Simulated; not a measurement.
GdMn3 in the AuCu3-type structure

Level of theory: DFT, PBE+U (U_eff = 6 eV on Gd 4f), scalar-relativistic, collinear spin; plane waves to 420 eV with PAW datasets, 8×8×8 k-mesh, Gaussian smearing of 0.05 eV; PAW files: the program's generated set soft_2.

```
Gd Mn
1.0
     4.13058    0.00000    0.00000
     0.00000    4.13058    0.00000
     0.00000    0.00000    4.13058
Gd Mn
1 3
Cartesian
  0.0000 0.0000 0.0000
  0.0000 2.0653 2.0653
  2.0653 2.0653 0.0000
  2.0653 0.0000 2.0653
```

This is a trial structure made by placing the elements on a prototype's sites, so it needn't be the stable form.

Magnetic state: ferrimagnetic, site spin moments Gd 7.23; Mn -3.38 μB.

The cell has space group Pm-3m (read at 0.01 Å). In it the stress is 0.00, 0.00, 0.00, 0.00, 0.00, 0.00 GPa and the largest force component 0.000 eV/Å. Each change below starts from this cell, without further relaxation. Stress is in GPa, positive in compression, in the order xx, yy, zz, yz, xz, xy; energies are counted from the cell above and are free energies with the smearing's entropy, which match forces and stress in a metal.

Q: What stress follows from an engineering strain of -1 % in zz, atoms carried along?

A: 0.62, 0.62, 1.11, 0.00, 0.00, 0.00 GPa; the energy changes by 2.5 meV per cell.
The change of the stress over the strain gives a clamped-atom stiffness of about 111 GPa for this component, a secant value that lies under the elastic constant in tension and over it in compression, by several per cent for each per cent of strain.
In a harmonic crystal the energy would rise by V(½Cε² − σ₀ε), with σ₀ the stress of the unstrained cell, = 2.5 meV, which matches.

With a Hubbard U or exact exchange the result depends on the state in which the open shell ends, and a lower one can't be excluded. These numbers lack spin–orbit coupling. Site moments are of spin, integrated over atomic spheres.

Run times: of two timed runs behind this (inputs of 4 atoms), the shorter needed 27 s of wall time and the longer 37 s, on 2 threads of Arm Neoverse V2. For example: PBE+U single point, 27 s. Launch command: `dft run input.yaml --threads 2 --pin off --max-ram 2662MiB --backend cpu --events-out ev --progress --plain --runs-dir out`. The hosts were shared, so the times are rough. The program was a development build.
